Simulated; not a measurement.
ZnS:
```yaml
crystal:
  lattice:
    - [1.92321, 1.11036, 9.44844]
    - [-1.92321, 1.11036, 9.44844]
    - [0.00000, -2.22073, 9.44844]
  atoms:
    - { symbol: Zn, position: [0.00003, 0.00003, 0.00003] }
    - { symbol: Zn, position: [0.77774, 0.77774, 0.77774] }
    - { symbol: Zn, position: [0.55546, 0.55546, 0.55546] }
    - { symbol: S, position: [0.91670, 0.91670, 0.91670] }
    - { symbol: S, position: [0.47215, 0.47215, 0.47215] }
    - { symbol: S, position: [0.69457, 0.69457, 0.69457] }
```

Relaxed with PBE. Independent-particle spectrum: no excitons, no local fields, no scissors shift; 0.1 eV broadening; ε₁ of the summed bands alone.

### Question
Tabulate the dielectric function from PBE (plane waves, PAW).

### Answer


```tsv
E (eV)	ε₁ xx	ε₂ xx	ε₁ zz	ε₂ zz
0.0	6.16	0.00	6.22	0.00
0.3	6.17	0.00	6.24	0.00
0.6	6.22	0.00	6.29	0.00
0.9	6.31	0.00	6.38	0.00
1.2	6.44	0.00	6.51	0.00
1.5	6.64	0.00	6.71	0.00
1.8	6.95	0.00	7.01	0.00
2.1	7.57	0.28	7.66	0.17
2.4	7.61	0.80	7.79	0.82
2.7	7.70	1.02	7.86	1.09
3.0	7.93	1.18	8.05	1.29
3.3	8.35	1.37	8.39	1.51
3.6	9.05	1.64	8.92	1.77
3.9	10.52	2.58	9.76	2.19
4.2	10.39	5.08	11.27	3.12
4.5	9.83	6.61	13.48	6.93
4.8	7.99	6.84	8.14	10.14
5.1	7.90	7.07	7.21	9.46
5.4	8.77	8.55	6.02	10.01
5.7	6.17	11.43	4.43	11.55
6.0	3.16	10.33	1.17	8.31
6.3	1.46	9.76	2.12	8.69
6.6	1.28	8.52	1.83	8.82
6.9	1.27	8.77	1.18	8.04
7.2	-0.15	8.79	-0.33	8.83
7.5	-0.99	8.79	-0.88	7.84
7.8	-2.44	7.87	-1.52	8.00
8.1	-2.85	6.23	-2.69	7.15
8.4	-3.08	5.12	-3.51	5.20
8.7	-2.68	4.17	-3.02	4.02
9.0	-2.40	3.73	-2.39	3.57
9.3	-2.02	3.37	-2.26	3.25
9.6	-1.79	3.22	-1.85	2.80
9.9	-1.93	3.10	-1.49	2.79
10.2	-1.91	2.82	-1.54	3.09
10.5	-2.04	2.42	-2.02	2.77
10.8	-1.84	2.00	-2.10	2.07
11.1	-1.68	1.77	-1.75	1.61
11.4	-1.46	1.60	-1.38	1.51
11.7	-1.39	1.49	-1.27	1.52
12.0	-1.30	1.31	-1.27	1.35
```

### Question
From ε at 3.5 eV (xx: 8.75 + 1.52i), find n, k, the normal reflectivity and the absorption coefficient.

### Answer
n = 2.97, k = 0.256, R = 25 %, α = 2kE/ħc = 91000 cm⁻¹.

With all bands, ε∞ without local fields is 6.25 (xx = yy), 6.32 (zz). DFPT, with local fields, gives 5.88 (xx = yy), 5.95 (zz).

Space group R3m. The first step of the workflow began from a Materials Project structure, measured or hypothetical; the Crystallography Open Database files this formula in space group No. 160, but the cells were not matched. It is not the phase usual at ambient conditions (space group No. 186, 216). The PBE relaxation kept the symmetry of its start; of distortions, only those at the zone centre were tested.

Potentials: the later of the program's two PAW sets.
